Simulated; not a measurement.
LiB₃N₃ (P6_3/mcm), relaxed with PBE+D3(BJ) (plane waves, PAW): a = 4.399 Å, b = 4.399 Å, c = 7.099 Å, α = 90.00°, β = 90.00°, γ = 120.00°.

- ΔH_f (eV/atom) = -0.87

Task: The same phase is relaxed and computed with r²SCAN+D4 in the same code. What are the cell and these values now?

Result: a = b = 4.387 Å, c = 7.217 Å, α = β = 90.00°, γ = 120.00°.

ΔH_f (eV/atom): -0.94

Constructed cells (a structure type filled with these elements, in neither database checked): LiB3N3, P6_3/mcm (N on 6g, B on 6g, Li on 2b). All cells were relaxed under the symmetry of their starts (and spin orders); stability against distortions was not tested throughout.

Potentials: the later of the program's two PAW sets.

The program is a plane-wave DFT code.

Formation energies count from the lowest solids of the elements computed at the same level, not from gases.
